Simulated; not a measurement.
Unnamed-code input:

Unnamed-code input:
```yaml
crystal:
  lattice:
    - [-1.2981525346, 1.5988706153, 3.6117593459]
    - [1.2981525346, -1.5988706153, 3.6117593459]
    - [1.2981525346, 1.5988706153, -3.6117593459]
  atoms:
    - { symbol: Br, position: [0.0, 0.0, 0.0] }
kpoints:
  mp_grid: { grid: [20, 20, 20] }
  band_path:
    path:
      - [[0.0, 0.0, 0.0], [0.5, 0.5, -0.5], [0.2822963802, 0.7177036198, -0.2822963802]]  # Γ-X-F_2
      - [[-0.2822963802, 0.2822963802, 0.2822963802], [0.0, 0.0, 0.0], [0.2989924367, -0.2989924367, 0.2989924367]]  # Σ_0-Γ-Y_0
      - [[0.7010075633, 0.2989924367, -0.2989924367], [0.5, 0.5, -0.5]]  # U_0-X
      - [[0.0, 0.0, 0.0], [0.0, 0.5, 0.0], [0.25, 0.25, 0.25], [0.5, 0.0, 0.0], [0.0, 0.0, 0.0], [0.0, 0.0, 0.5], [0.25, 0.25, 0.25]]  # Γ-R-W-S-Γ-T-W
    npoints: 10
basis: { xc_grid: 2 }
hamiltonian:
  xc: pbesol
  pseudopotentials: { kind: paw }
scf:
  n_extra_bands: 8
  convergence: { dr2_threshold: 0.0000000001 }
  occupations: { method: gaussian, width: 0.05 }
checkpoint: { write: metal.run }
output:
  forces: true
  stress: true
  eigenvalues: true
  cutoff_correction: 700 eV
  dos:
    e_range: [-15.0, 12.0]
    de: 0.05
    nscf_kmesh: { grid: [30, 30, 30] }
    projected: { site_lists: { cell: [Br] } }
```

Output (shortened):

```
basis.fft_grid_basis auto: the FFT boxes are laid along the combinations [[1, 0, 1], [0, 1, 1], [0, 0, 1]] of the cell's own vectors, 3.198, 2.596 and 4.158 Å …
Pseudopotentials: kind: paw
Pseudopotential: Br, paw, valence charge 7
Functional definition: PBEsol
Crystal: 1 atoms, lattice volume = 29.986 Å³
Basis set: ecut = 420 eV, 577 PW (Γ), FFT grids on a1+a3, a2+a3, a3, exchange–correlation on 48×36×60 points (8 copies of the dense FFT grid, shifted against one another)
Bands: 12, of which v1, the nominal top of the filled ones, is band 4 counted from 1 (3 counted from 0)
Symmetry: 8 space group operations
Space group: Immm (ITA 71), of the structure as read, at distance tolerance 3.1e-5 Å
k-points: 1166 of 8000
PAW frozen core: Br, regenerated for the run's functional, and the local potential with it
Initial wavefunctions: pseudopotential atomic-orbital guess
Eigensolver: davidson
Functional: x = pbesol(κ = 0.804, μ = 0.12345679012345678), c = pbesol(β = 0.046)
SCF iter   1: F=—  HF=-2736.381450 eV  |F-HF|=—  |Δ(HF+E_count)|=         —  Δρ=3.48e-3  dr2=2.56e-3  ethr=1.77e-3  ⟨swp⟩=8.1  Hψ=104156  notcnv=0  defer=12
all-band conjugate gradients solve this SCF's bands
preconditioner: auto → none
SCF iter   2: F=—  HF=-2736.381058 eV  |F-HF|=—  |Δ(HF+E_count)|=   3.91e-4  Δρ=2.10e-3  dr2=1.02e-3  ethr=3.66e-5  ⟨swp⟩=2.0  Hψ=25931  notcnv=0  defer=1519
SCF iter   3: F=—  HF=-2736.380794 eV  |F-HF|=—  |Δ(HF+E_count)|=   2.64e-4  Δρ=4.18e-4  dr2=3.94e-5  ethr=1.45e-5  ⟨swp⟩=2.6  Hψ=14694  notcnv=0  defer=1519
SCF iter   4: F=—  HF=-2736.380780 eV  |F-HF|=—  |Δ(HF+E_count)|=   1.49e-5  Δρ=9.32e-5  dr2=1.45e-6  ethr=5.63e-7  ⟨swp⟩=2.4  Hψ=14811  notcnv=0  defer=1519
SCF iter   5: F=—  HF=-2736.380781 eV  |F-HF|=—  |Δ(HF+E_count)|=   1.24e-6  Δρ=2.97e-5  dr2=2.18e-7  ethr=2.07e-8  ⟨swp⟩=2.3  Hψ=14584  notcnv=0  defer=1519
SCF iter   6: F=—  HF=-2736.380781 eV  |F-HF|=—  |Δ(HF+E_count)|=   2.24e-9  Δρ=7.42e-6  dr2=1.37e-8  ethr=3.11e-9  ⟨swp⟩=2.1  Hψ=14263  notcnv=0  defer=1519
SCF iter   7: F=—  HF=-2736.380781 eV  |F-HF|=—  |Δ(HF+E_count)|=   4.82e-9  Δρ=1.28e-6  dr2=4.24e-10  ethr=1.96e-10  ⟨swp⟩=2.0  Hψ=14355  notcnv=0  defer=1519
SCF iter   8: F=-2736.380781 eV  HF=-2736.380781 eV  |F-HF|=5.00e-12  |Δ(HF+E_count)|=  1.49e-10  Δρ=1.70e-7  dr2=7.40e-12  ethr=1.43e-12  ⟨swp⟩=9.8  Hψ=65378  notcnv=0
SCF 1 converged in 8 iterations: F = -2736.380781 eV  dr2 = 7.40e-12
NSCF: frozen V_eff on 114 k-points
NSCF: frozen V_eff on 3736 k-points
SCF converged after 8 iterations
Free energy (F): -2736.380781 eV
Harris-Foulkes:  -2736.380781 eV  (|F-HF|=5.00e-12)
Internal energy: -2736.380259 eV  (E = F + TS)
E sigma→0 (E₀):  -2736.380520 eV
Entropy (-TS):   -0.000522 eV (-0.522 meV/atom)
Estimated correction to a cutoff of 700 eV: -0.000963 eV
Fermi energy:    2.703142 eV
--- Per-component energies (eV) ---
  E_band       = -21.144609
  E_kinetic    = 131.535654
  E_local      = -213.667221  (includes V_loc(G=0)·N_el)
  E_nonlocal   = 70.577403
  E_hartree    = 52.196111
  E_xc         = -259.907101
  E_vxc        = -101.888638  (∫ρ·V_xc dr)
  E_paw        = -2203.273527  (= ΣΔE_a)
  E_vpaw       = -12.094024  (= ΣTr[D̂ρ^β])
  E_aug_tail   =  0.000000  (compensation charges beyond the density's cutoff)
  E_ewald      = -313.933849
  E_core_change = 0.092270  (= ΣΔE_core)
  E_smearing   = -0.000522  (= −TS)
  E_closure    = 0.000000  (closes the sum)
  Σ components = -2736.380781   (vs F -2736.380781, Δ=0.00e0)
  [band-id]    e_kinetic+e_local+e_nonlocal+2·e_hartree+e_vxc+e_vpaw+e_augmentation_tail = -21.144604   (vs E_band -21.144609, Δ=4.97e-6)
--- Forces (eV/Å), atoms counted from 1 ---
  atom   1  Br     0.00000000     0.00000000     0.00000000
  max |Σ_I F_I| component: 0.0 eV/Å
--- Stress (GPa, compression-positive) ---
        0.006807       0.000000       0.000000
        0.000000      -0.006901       0.000000
        0.000000       0.000000       0.003516
  P = ⅓ Tr σ = 0.0011 GPa (0.011 kbar)
  The stress holds the Pulay correction. Without it, at fixed plane waves, as pw.x and ABINIT print it: P = -0.0131 GPa
  The stress includes an estimate of the error left by incomplete SCF convergence (largest component -0.0001 GPa).
--- Band table (eV; the first three rows and the last of 1166) ---
  k-point 0: bands = ["-13.2263", "0.7311", "2.1937", "6.3240", "8.0775", "11.8900", "15.2822", "16.0952", "17.9057", "22.3645", "23.6160", "26.3677"]
  k-point 1: bands = ["-13.1661", "0.7759", "2.0739", "5.9142", "8.2284", "12.1174", "15.5238", "15.7966", "18.6286", "20.9634", "25.0209", "25.2201"]
  k-point 2: bands = ["-12.9875", "0.9071", "1.7691", "4.9054", "8.6318", "12.7762", "14.6679", "17.1075", "18.8623", "20.4159", "22.7472", "27.4120"]
  k-point 1165: bands = ["-13.0165", "-1.2728", "1.9913", "6.2110", "10.4537", "14.2541", "14.7217", "19.7087", "19.8279", "22.7245", "24.9313", "25.4998"]
  band table: 12 of 12 bands, residual norms ≤ 1.0e-3 eV
```

Cost: roughly 90 core-seconds on shared cores.

The workflow started from a Materials Project entry (that database holds measured and hypothetical structures alike); the Crystallography Open Database copy checked does not list it. It is not the usual solid phase (space group No. 64). Symmetry was held in the PBEsol relaxation; whether a distortion lowers the energy is not shown. The substance is a gas or liquid at ambient conditions. With an odd number of electrons in the cell and no spin polarisation, the count alone makes it a metal. Scalar-relativistic: spin–orbit coupling is off unless named, which matters more the heavier the elements.

Potentials: the later of the program's two PAW sets.

The unnamed code is a plane-wave DFT program.
